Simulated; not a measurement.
Input:

Input:
```yaml
crystal:
  lattice:
    - [3.2309963709, 0.0, 0.0]
    - [-1.6154981854, 2.7981249367, 0.0]
    - [0.0, 0.0, 12.2110471159]
  atoms:
    - { symbol: Si, position: [0.3333333333, 0.6666666667, 0.75] }
    - { symbol: Si, position: [0.6666666667, 0.3333333333, 0.25] }
    - { symbol: Nb, position: [0.3333333333, 0.6666666667, 0.0940659224] }
    - { symbol: Nb, position: [0.6666666667, 0.3333333333, 0.5940659224] }
    - { symbol: Nb, position: [0.6666666667, 0.3333333333, 0.9059340776] }
    - { symbol: Nb, position: [0.3333333333, 0.6666666667, 0.4059340776] }
    - { symbol: N, position: [0.0, 0.0, 0.0] }
    - { symbol: N, position: [0.0, 0.0, 0.5] }
kpoints:
  mp_grid: { grid: [15, 15, 4] }
  band_path:
    path:
      - [[0.0, 0.0, 0.0], [0.5, 0.0, 0.0], [0.3333333333, 0.3333333333, 0.0], [0.0, 0.0, 0.0], [0.0, 0.0, 0.5], [0.5, 0.0, 0.5], [0.3333333333, 0.3333333333, 0.5], [0.0, 0.0, 0.5]]  # Γ-M-K-Γ-A-L-H-A
      - [[0.5, 0.0, 0.5], [0.5, 0.0, 0.0]]  # L-M
      - [[0.3333333333, 0.3333333333, 0.5], [0.3333333333, 0.3333333333, 0.0]]  # H-K
    npoints: 12
basis: { xc_grid: 2 }
hamiltonian:
  xc: pbe
  pseudopotentials: { paw: { folder: ./paw }, kind: paw }
scf:
  n_extra_bands: 16
  convergence: { dr2_threshold: 0.0000000001 }
  occupations: { method: gaussian, width: 0.05 }
checkpoint: { write: metal.run }
output:
  forces: true
  stress: true
  eigenvalues: true
  cutoff_correction: 700 eV
  dos:
    e_range: [-15.0, 12.0]
    de: 0.05
    nscf_kmesh: { grid: [22, 22, 5] }
    projected: { site_lists: { cell: [N, Nb, Si] } }
```

Output (shortened):

```
Pseudopotential: Si, paw, valence charge 4
Pseudopotential: Nb, paw, valence charge 13
Pseudopotential: N, paw, valence charge 5
Functional definition: PBE
Crystal: 8 atoms, lattice volume = 110.397 Å³
Basis set: ecut = 420 eV, 2177 PW (Γ), exchange–correlation on 48×48×180 points (8 copies of the dense FFT grid, shifted against one another)
Bands: 51, of which v1, the nominal top of the filled ones, is band 35 counted from 1 (34 counted from 0)
Symmetry: 24 space group operations
Space group: P63/mmc (ITA 194), of the structure as read, at distance tolerance 4.8e-5 Å
k-points: 81 of 900
SCF iter   1: F=—  HF=-20259.226121 eV  |F-HF|=—  |Δ(HF+E_count)|=         —  Δρ=8.49e-2  dr2=2.39e1  ethr=3.10e-3  ⟨swp⟩=5.6  Hψ=17637  notcnv=0  defer=86
preconditioner: auto → Kerker (q_TF=auto, 2.529 Å⁻¹)
SCF iter   2: F=—  HF=-20256.223829 eV  |F-HF|=—  |Δ(HF+E_count)|=    3.00e0  Δρ=5.12e-2  dr2=9.22e0  ethr=3.10e-3  ⟨swp⟩=3.8  Hψ=7910  notcnv=0  defer=724
SCF iter   3: F=—  HF=-20254.597490 eV  |F-HF|=—  |Δ(HF+E_count)|=    1.63e0  Δρ=7.25e-3  dr2=8.63e-2  ethr=3.10e-3  ⟨swp⟩=4.1  Hψ=7651  notcnv=0  defer=722
SCF iter   4: F=—  HF=-20254.581363 eV  |F-HF|=—  |Δ(HF+E_count)|=   1.61e-2  Δρ=1.79e-3  dr2=1.43e-2  ethr=1.23e-4  ⟨swp⟩=3.5  Hψ=8205  notcnv=0  defer=707
SCF iter   5: F=—  HF=-20254.579142 eV  |F-HF|=—  |Δ(HF+E_count)|=   2.22e-3  Δρ=6.24e-4  dr2=5.78e-4  ethr=2.04e-5  ⟨swp⟩=2.0  Hψ=4474  notcnv=0  defer=707
SCF iter   6: F=—  HF=-20254.579028 eV  |F-HF|=—  |Δ(HF+E_count)|=   1.14e-4  Δρ=1.02e-4  dr2=1.24e-5  ethr=8.26e-7  ⟨swp⟩=2.0  Hψ=4800  notcnv=0  defer=707
SCF iter   7: F=—  HF=-20254.579039 eV  |F-HF|=—  |Δ(HF+E_count)|=   1.08e-5  Δρ=1.98e-5  dr2=6.08e-7  ethr=1.76e-8  ⟨swp⟩=2.0  Hψ=4822  notcnv=0  defer=707
SCF iter   8: F=—  HF=-20254.579039 eV  |F-HF|=—  |Δ(HF+E_count)|=   1.72e-7  Δρ=4.47e-6  dr2=2.80e-8  ethr=8.68e-10  ⟨swp⟩=2.0  Hψ=4991  notcnv=0  defer=707
SCF iter  10: F=-20254.579039 eV  HF=-20254.579039 eV  |F-HF|=3.64e-12  |Δ(HF+E_count)|=  7.64e-11  Δρ=1.53e-7  dr2=2.01e-11  ethr=1.00e-12  ⟨swp⟩=11.2  Hψ=20194  notcnv=0
SCF 1 converged in 10 iterations: F = -20254.579039 eV  dr2 = 2.01e-11
NSCF: frozen V_eff on 111 k-points
NSCF: frozen V_eff on 156 k-points
SCF converged after 10 iterations
Free energy (F): -20254.579039 eV
Harris-Foulkes:  -20254.579039 eV  (|F-HF|=3.64e-12)
Internal energy: -20254.575875 eV  (E = F + TS)
E sigma→0 (E₀):  -20254.577457 eV
Entropy (-TS):   -0.003164 eV (-0.396 meV/atom)
Estimated correction to a cutoff of 700 eV: -0.008197 eV
Fermi energy:    16.540636 eV
--- Per-component energies (eV) ---
  E_band       = -264.773128
  E_kinetic    = 1834.364092
  E_local      = -4038.099480  (includes V_loc(G=0)·N_el)
  E_nonlocal   = 491.751965
  E_hartree    = 1506.177607
  E_xc         = -898.218002
  E_vxc        = -1053.815209  (∫ρ·V_xc dr)
  E_paw        = -13606.078788  (= ΣΔE_a)
  E_vpaw       = -511.331663  (= ΣTr[D̂ρ^β])
  E_aug_tail   = 0.001981  (compensation charges beyond the density's cutoff)
  E_ewald      = -5544.475250
  E_smearing   = -0.003164  (= −TS)
  E_closure    = 0.000000  (closes the sum)
  Σ components = -20254.579039   (vs F -20254.579039, Δ=0.00e0)
  [band-id]    e_kinetic+e_local+e_nonlocal+2·e_hartree+e_vxc+e_vpaw+e_augmentation_tail = -264.773100   (vs E_band -264.773128, Δ=2.78e-5)
--- Forces (eV/Å), atoms counted from 1 ---
  atom   1  Si     0.00000000     0.00000000     0.00000000
  atom   2  Si     0.00000000     0.00000000     0.00000000
  atom   3  Nb     0.00000000     0.00000000    -0.00010242
  atom   4  Nb     0.00000000     0.00000000    -0.00010242
  atom   5  Nb     0.00000000     0.00000000     0.00010242
  atom   6  Nb     0.00000000     0.00000000     0.00010242
  atom   7  N      0.00000000     0.00000000     0.00000000
  atom   8  N      0.00000000     0.00000000     0.00000000
  max |Σ_I F_I| component: 4.63e-17 eV/Å
--- Stress (GPa, compression-positive) ---
        0.002123       0.000000       0.000000
        0.000000       0.002123       0.000000
        0.000000       0.000000      -0.005051
  P = ⅓ Tr σ = -0.0003 GPa (-0.003 kbar)
--- Band table (eV; the first three rows and the last of 81) ---
  k-point 0: bands = ["-39.1040", "-39.1024", "-38.9849", "-38.9832", "-15.6245", "-15.5859", "-14.9860", "-14.9860", "-14.9837", "-14.9837", "-14.9266", "-14.8828", "-14.8828", "-14.8826", "-14.8804", "-14.8804", "0.2206", "0.2747", "6.2992", "6.6715", …
  k-point 1: bands = ["-39.1038", "-39.1026", "-38.9847", "-38.9835", "-15.6191", "-15.5918", "-14.9857", "-14.9857", "-14.9840", "-14.9840", "-14.9199", "-14.8888", "-14.8824", "-14.8824", "-14.8807", "-14.8807", "0.2284", "0.2666", "6.3458", "6.6066", …
  k-point 2: bands = ["-39.1032", "-39.1032", "-38.9841", "-38.9841", "-15.6058", "-15.6058", "-14.9849", "-14.9849", "-14.9849", "-14.9849", "-14.9040", "-14.9040", "-14.8816", "-14.8816", "-14.8816", "-14.8816", "0.2474", "0.2474", "6.4674", "6.4674", …
  k-point 80: bands = ["-38.9823", "-38.9823", "-38.9809", "-38.9809", "-15.5062", "-15.5062", "-15.4431", "-15.4431", "-15.4356", "-15.4356", "-15.1566", "-15.1566", "-14.9796", "-14.9796", "-14.9603", "-14.9603", "0.6333", "0.6333", "9.2700", "9.2700", …
```

Cost: roughly 2.2 core-minutes on shared cores.

Space group P6_3/mmc. The start of the workflow was typed in or built on a structure type; neither database checked (COD, Materials Project) lists it. Its standing as an ambient phase is unchecked. The cell was relaxed with PBE under the symmetry of its start; its stability against distortions is not shown here. No spin polarisation was allowed. Spin–orbit coupling is left out wherever it is not named.

Potentials: the earlier of the program's two PAW sets.

The program is a plane-wave DFT code.
